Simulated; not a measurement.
C:
```xyz
2
Lattice="1.2279 0.7089 3.5471 -1.2279 0.7089 3.5471 0.0000 -1.4178 3.5471" Properties=species:S:1:pos:R:3 pbc="T T T"
C      0.0000     0.0000     3.5471
C      0.0000     0.0000     7.0942
```

Relaxed with r²SCAN. Special points in fractions of this cell's reciprocal vectors: Γ (0.000, 0.000, 0.000); T (0.500, 0.500, 0.500); H2 (0.807, 0.193, 0.500); H0 (0.500, -0.193, 0.193); L (0.500, 0.000, 0.000); S0 (0.347, -0.347, 0.000); S2 (0.653, 0.000, 0.347); F (0.500, 0.000, 0.500).

Question: List the band energies nearest the Fermi level at these points for plane-wave PAW r²SCAN.

Answer: In eV from the Fermi level; about four levels below and three above (degenerate sets whole), none deeper than 8.9 eV; … stands for higher levels left out; points with the same levels are listed once.

```json
[
 {"k": "Γ", "below": "-7.38 -3.28 -3.28", "above": "3.90 …"},
 {"k": "T", "below": "-8.89 -3.29 -3.29", "above": "…"},
 {"k": "H2", "below": "-1.28", "above": "1.06 …"},
 {"k": "L", "below": "-6.88 -2.30", "above": "2.03 …"},
 {"k": "S0", "below": "-0.68", "above": "0.51 …"},
 {"k": "F", "below": "-6.91 -2.84", "above": "1.43 …"}
]
```

Space group R-3m (rhombohedral graphite). The workflow started from a Materials Project entry (that database holds measured and hypothetical structures alike); the Crystallography Open Database files this formula in space group No. 166, but the cells were not matched. It is not the phase usual at ambient conditions (space group No. 194, 227). The cell was relaxed with r²SCAN under the symmetry of its start; its stability against distortions is not shown here. A crystal of weakly bound layers computed without a dispersion correction: the cell and the soft elastic constants depend strongly on that. The Fermi level of a semimetal is unsure by some 0.05 eV on such meshes.

Potentials: the later of the program's two PAW sets.
